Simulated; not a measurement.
An input:

Input:
```yaml
crystal:
  lattice:
    - [3.0420219632, 0.0, 0.0]
    - [-1.5210109816, 2.634468299, 0.0]
    - [0.0, 0.0, 17.5344]
  atoms:
    - { symbol: Ti, position: [0.6666666667, 0.3333333333, 0.36492] }
    - { symbol: Ti, position: [0.3333333333, 0.6666666667, 0.63508] }
    - { symbol: Ti, position: [0.3333333333, 0.6666666667, 0.86492] }
    - { symbol: Ti, position: [0.6666666667, 0.3333333333, 0.13508] }
    - { symbol: Ti, position: [0.0, 0.0, 0.5] }
    - { symbol: Ti, position: [0.0, 0.0, 0.0] }
    - { symbol: Ir, position: [0.0, 0.0, 0.75] }
    - { symbol: Ir, position: [0.0, 0.0, 0.25] }
    - { symbol: C, position: [0.3333333333, 0.6666666667, 0.42751] }
    - { symbol: C, position: [0.6666666667, 0.3333333333, 0.57249] }
    - { symbol: C, position: [0.6666666667, 0.3333333333, 0.92751] }
    - { symbol: C, position: [0.3333333333, 0.6666666667, 0.07249] }
kpoints:
  mp_grid: { grid: [9, 9, 2] }
basis: { xc_grid: 2 }
hamiltonian:
  xc: pbe
  pseudopotentials: { paw: { folder: ./paw }, kind: paw }
scf:
  occupations: { method: gaussian, width: 0.05 }
relax:
  f_tol: 0.02
  max_steps: 150
  cell: {}
output: { eigenvalues: true }
```

Q: How many symmetry operations and irreducible k-points will the run report?

A: 24 operations, 24 of 162 k-points.

Q: With a cutoff of 420 eV, how many plane waves at Γ?

A: 2735.

It took around 3 core-minutes (rough) on shared server cores.

Space group P6_3/mmc. The start of the workflow was typed in or built on a structure type; neither database checked (COD, Materials Project) lists it. Its standing as an ambient phase is unchecked. The PBE relaxation kept the symmetry of its start; its stability against distortions is not shown here. No spin polarisation was allowed. Spin–orbit coupling is left out wherever it is not named.

Potentials: the earlier of the program's two PAW sets.

The program is a plane-wave DFT code.
